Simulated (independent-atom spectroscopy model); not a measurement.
## X-ray reflectivity of Bi₂Se₃ / Al₂O₃

Simulated: specular X-ray reflectivity by Parratt recursion with Névot-Croce roughness and Henke factors; no beam divergence or background; θ is the grazing angle of incidence, not 2θ. Photon energy 6930.3 eV; layers from the top.

| layer | density (g/cm³) | thickness (nm) | roughness of its top (nm) |
| --- | --- | --- | --- |
| Bi₂Se₃ | 6.05 | 2.12 | 0.16 |
| Al₂O₃ | 3.95 | substrate | 0.71 |

(θ (°), log₁₀ R): (0.100, -0.02), (0.150, -0.03), (0.200, -0.04), (0.250, -0.06), (0.300, -0.08), (0.350, -0.59), (0.400, -1.10), (0.450, -1.40), (0.500, -1.63), (0.550, -1.82), (0.600, -1.97), (0.650, -2.11), (0.700, -2.24), (0.750, -2.35), (0.800, -2.46), (0.850, -2.55), (0.900, -2.65), (0.950, -2.74), (1.000, -2.82), (1.050, -2.90), (1.100, -2.98), (1.150, -3.06), (1.200, -3.14), (1.250, -3.21), (1.300, -3.29), (1.350, -3.36), (1.400, -3.43), (1.450, -3.50), (1.500, -3.57), (1.550, -3.64), (1.600, -3.70), (1.650, -3.77), (1.700, -3.83), (1.750, -3.90), (1.800, -3.96), (1.850, -4.02), (1.900, -4.08), (1.950, -4.13), (2.000, -4.19), (2.050, -4.24)

The reflectivity stays below one half from 0.35° on. Away from its ends the grid shows no minima deeper than 0.02 in log₁₀ R, and log₁₀ R is -4.2 at 2.05°.
